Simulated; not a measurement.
Task: Write an input for a relaxation of cell shape and atoms at fixed volume of Ac2Se with LDA (scalar-relativistic), a cutoff of 600 eV (density cutoff 5 times that), a Γ-centred 6×6×4 mesh and Gaussian smearing of 0.05 eV, without spin polarisation. Stop at forces under 0.01 eV/Å and stress under 0.1 GPa, or after 40 steps. Forces, stress and eigenvalues are wanted. The structure:
```
Ac Se
1.0
     4.0743423945    0.0000000000    0.0000000000
    -2.0371711972    3.5284840173    0.0000000000
     0.0000000000    0.0000000000    7.2518968630
Ac Se
2 1
Direct
  0.3333333333 0.6666666667 0.2744709837
  0.6666666667 0.3333333333 0.7255290163
  0.0000000000 0.0000000000 0.0000000000
```

Result: 
```yaml
crystal:
  lattice:
    - [4.0743423945, 0.0, 0.0]
    - [-2.0371711972, 3.5284840173, 0.0]
    - [0.0, 0.0, 7.251896863]
  atoms:
    - { symbol: Ac, position: [0.3333333333, 0.6666666667, 0.2744709837] }
    - { symbol: Ac, position: [0.6666666667, 0.3333333333, 0.7255290163] }
    - { symbol: Se, position: [0.0, 0.0, 0.0] }
basis:
  ecutwfc: 600
  ecutrho_ratio: 5
kpoints:
  mp_grid: { grid: [6, 6, 4] }
hamiltonian:
  xc: lda
scf:
  occupations: { method: gaussian, width: 0.05 }
output:
  forces: true
  stress: true
  eigenvalues: true
relax:
  f_tol: 0.01
  max_steps: 40
  cell: { stress_tol: 0.1, fix: [volume] }
```

Run as written, it has 58 valence electrons, 3455 plane waves at Γ (in the final cell), 12 symmetry operations and 24 irreducible k-points; it took 25 SCF iterations in all. 

The structure was built from a prototype; whether the compound forms in it isn't claimed.

The LDA fixed-volume relaxation behind this (3 atoms in its input) took 21 s on 4 threads (processor not recorded). The program was a development build.
